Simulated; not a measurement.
CuRhO2 in space group R-3m (No. 166; Cu on 3a, Rh on 3b, O on 6c) under volume change, plane-wave PAW PBEsol, shape and atoms relaxed at each volume.

```csv
V (Å³/atom),E − E(relaxed) (meV/atom),P (GPa)
10.478,58.0,19.18
10.824,24.6,11.96
11.169,___,___
11.515,0.0,0.00
11.860,5.4,-4.87
12.205,20.5,-9.08
12.551,___,___
```

### Question
Fill in the missing entries.

### Answer

- 11.169, E − E(relaxed) (meV/atom): 5.9
- 11.169, P (GPa): 5.61
- 12.551, E − E(relaxed) (meV/atom): 44.1
- 12.551, P (GPa): -12.71

### Question
What does a third-order Birch–Murnaghan fit give for V₀, B₀ and B′?

### Answer
V₀ = 11.52 Å³/atom, B₀ = 173 GPa, B′ = 3.5.

The first step of the workflow began from a Materials Project structure, measured or hypothetical; the Crystallography Open Database files this formula in space group No. 166, but the cells were not matched. Whether it is the stable phase at ambient conditions was not checked. The cell was relaxed with PBEsol under the symmetry of its start; whether a distortion lowers the energy is not shown. The run is not spin-polarised. No Hubbard U is applied.

Potentials: the later of the program's two PAW sets.
